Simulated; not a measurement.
NaF:
```
CELL_PARAMETERS angstrom
      0.00000     2.25159     2.25159
      2.25159     0.00000     2.25159
      2.25159     2.25159     0.00000
ATOMIC_POSITIONS crystal
  Na 0.00000 0.00000 0.00000
  F  0.50000 0.50000 0.50000
```

x, y and z are the axes in which the lattice vectors are written.

Give the high-frequency dielectric tensor and the Born effective charge tensors of the independent atoms from DFPT, LDA in a plane-wave PAW code.


ε∞:
```
1.93  0.00  0.00
0.00  1.93  0.00
0.00  0.00  1.93
```
Z* of atom 1 (Na), rows: field, columns: displacement, in e:
```
1.00  0.00  0.00
0.00  1.00  0.00
0.00  0.00  1.00
```
Z* of atom 2 (F), rows: field, columns: displacement, in e:
```
-1.00   0.00   0.00
 0.00  -1.00   0.00
 0.00   0.00  -1.00
```


Space group Fm-3m (rock salt). The cell was relaxed with LDA under the symmetry of its start; phonons on a q-mesh show no instability.

Potentials: the later of the program's two PAW sets.
